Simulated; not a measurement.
ZnS (NiAs type, P6_3/mmc) under volume change, DFT-r²SCAN with PAW potentials, shape and atoms relaxed at each volume.

```csv
V (Å³/atom),E − E(relaxed) (meV/atom),P (GPa),gap on the k-mesh (eV)
14.927,___,___,___
15.419,20.1,6.92,0.77
15.912,4.8,3.18,0.80
16.404,0.0,0.00,0.82
16.896,4.2,-2.70,0.84
17.388,___,___,___
17.880,34.6,-6.94,0.86
```

**Question.** Fill in the missing entries.

**Answer.** 
- 14.927, E − E(relaxed) (meV/atom): 48.0
- 14.927, P (GPa): 11.32
- 14.927, gap on the k-mesh (eV): 0.72
- 17.388, E − E(relaxed) (meV/atom): 16.2
- 17.388, P (GPa): -4.99
- 17.388, gap on the k-mesh (eV): 0.86

**Question.** What does a third-order Birch–Murnaghan fit give for V₀, B₀ and B′?

**Answer.** V₀ = 16.40 Å³/atom, B₀ = 97.4 GPa, B′ = 4.4.

**Question.** How does the gap respond to pressure near equilibrium?

**Answer.** dE_g/d ln V ≈ 0.7 eV, so dE_g/dP = −(dE_g/d ln V)/B₀ ≈ -7.5 meV/GPa (for the gap sampled on this mesh).

A made-up cell: these elements were put on the sites of a structure type; neither database checked (COD, Materials Project) lists it. It is not the phase usual at ambient conditions (space group No. 186, 216). The cell was relaxed with r²SCAN under the symmetry of its start; whether a distortion lowers the energy is not shown.

Potentials: the later of the program's two PAW sets.
